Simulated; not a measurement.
A starting guess for AlCrB:

```xyz
6
Lattice="1.5863 -6.9125 0.0000 1.5863 6.9125 0.0000 0.0000 0.0000 3.0645" Properties=species:S:1:pos:R:3 pbc="T T T"
Al     1.5863    -2.7472     0.7661
Al     1.5863     2.7472     2.2984
B      1.5863     0.4651     2.2984
B      1.5863    -0.4651     0.7661
Cr     1.5863     5.6747     2.2984
Cr     1.5863    -5.6747     0.7661
```
Starting moments (μB, in the order of the atoms Al Al B B Cr Cr): 0.0 0.0 0.0 0.0 4.0 4.0.

### Question
What pressure and largest force component does plane-wave PAW PBE find here?

### Answer
-16.4 GPa and 1.10 eV/Å.

### Question
Cell and atoms are relaxed under the start's symmetry. What changes?

### Answer
The volume shrinks by 8.0 % and the energy changes by -84 meV/atom; space group Cmcm. Structure at the end of this first relaxation, on a coarse k-mesh:
```xyz
6
Lattice="1.5005 -6.9444 0.0000 1.5005 6.9444 0.0000 0.0000 0.0000 2.9683" Properties=species:S:1:pos:R:3 pbc="T T T"
Al     1.5005    -2.6577     0.7421
Al     1.5005     2.6577     2.2262
B      1.5005     0.4497     2.2262
B      1.5005    -0.4497     0.7421
Cr     1.5005     5.7793     2.2262
Cr     1.5005    -5.7793     0.7421
```

The start of the workflow was typed in or built on a structure type; neither database checked (COD, Materials Project) lists it. Its standing as an ambient phase is unchecked. Symmetry was held in the PBE relaxation; whether a distortion lowers the energy is not shown. The workflow began spin-polarised and lost its moments.

Potentials: the earlier of the program's two PAW sets.
